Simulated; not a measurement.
## From formation energies to a reaction energy: Pb2O

The calculation used DFT PBE, scalar-relativistic, plane waves, PAW. All cells share a 420 eV cutoff and Γ-centred k meshes spaced at most about 0.3 Å⁻¹ (about 0.25 or finer for metals, 2π included). No spin polarisation.

The zero of energy is the elements' standard structures at the same level (O₂ as a molecule); no fitted shifts are applied.

All energies are static (0 K, no zero-point motion). Weakly bound directions are ill-defined at this level, which has no dispersion term (PbO P4/nmm). Spin–orbit coupling, which can matter for Pb, is left out.

A trial structure of Pb2O (reached from: 3-, 6-connected net, changed on relaxing; relaxed: space group Cmcm (No. 63), a = 7.298 Å, b = 6.718 Å, c = 6.191 Å) has a formation energy of -0.429 eV/atom. At its composition the lowest mixture among the elements and 5 reference phases computed alike (others may be missing) consists of these:

| phase | source | ΔE_f (eV/atom) |
| --- | --- | --- |
| Pb (solid) | element | -0.007 |
| PbO (P4/nmm) | COD | -1.096 |

The lowest database cell of Pb (-0.007) lies slightly below the reference, hence the non-zero entry.

**Question.** Write the balanced decomposition and find its energy per atom, per formula unit and per mole of formula units.

**Answer.** Balancing Pb and O gives Pb2O → Pb + PbO. The left side holds 3 atoms, and the products take 1/3 (Pb) and 2/3 (PbO) of them. The mixture therefore lies at 1/3 × (-0.007) + 2/3 × (-1.096) = -0.733 eV/atom. The reaction energy is -0.733 − (-0.429) = -0.304 eV/atom. Times 3 atoms that is -0.912 eV per Pb2O, and times 96.485 it is -88 kJ per mole of Pb2O. Decomposition is downhill, so the trial structure is unstable against this mixture.
